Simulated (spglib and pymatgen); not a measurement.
```
CELL_PARAMETERS angstrom
      6.07353     0.00000     0.00000
     -3.03676     5.25983     0.00000
      0.00000     0.00000    10.77764
ATOMIC_POSITIONS crystal
  K  0.33333 0.66667 0.91784
  K  0.66667 0.33333 0.08216
  K  0.66667 0.33333 0.41784
  K  0.33333 0.66667 0.58216
  K  0.00000 0.00000 0.25000
  K  0.00000 0.00000 0.75000
  Sb 0.66667 0.33333 0.75000
  Sb 0.33333 0.66667 0.25000
```

### Question
Compute the reciprocal basis b1, b2, b3 (a_i·b_j = 2π δ_ij).

### Answer
rows in 1/Å:
```
1.0345  0.5973  0.0000
0.0000  1.1946  0.0000
0.0000  0.0000  0.5830
```

Zone volume 0.7204 Å⁻³.

### Question
Reduce the Γ-centred 6×6×4 Monkhorst–Pack mesh by symmetry and time reversal: how many points are left?

### Answer
21 of 144.

Structure: Materials Project mp-14017, relaxed with DFT. By spglib and pymatgen, symprec 0.01 Å.
